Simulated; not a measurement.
CaF2 (fluorite, Fm-3m) at seven volumes, DFT-PBE with PAW potentials, scaled uniformly. One row is withheld.

| V (Å³/atom) | P (GPa) | gap on the k-mesh (eV) |
|---|---|---|
| 12.692 | 9.03 | 7.73 |
| 13.110 | 5.51 | 7.53 |
| 13.529 | 2.53 | 7.34 |
| 13.947 | 0.00 | 7.16 |
| 14.366 | ? | ? |
| 14.784 | -3.96 | 6.83 |
| 15.202 | -5.51 | 6.67 |

Fit the shown pressures and predict the withheld one.

P = (3/2)B₀(x^(7/2) − x^(5/2))[1 + (3/4)(B′ − 4)(x − 1)] with x = (V₀/V)^(2/3). Least squares on the six rows gives V₀ = 13.948 Å³/atom, B₀ = 77.5 GPa, B′ = 4.47. At V = 14.366, x = 0.9805 and P = -2.14 GPa. The run itself gave -2.14 GPa.

Do the same for the gap.

A parabola in y = ln(V/V₀) gives E_g = 7.16 + (-5.8)y + (2)y² eV; at y = 0.0295 that is 6.99 eV. The run gave 6.99 eV.

Symmetry was held in the PBE relaxation.

Potentials: the later of the program's two PAW sets.
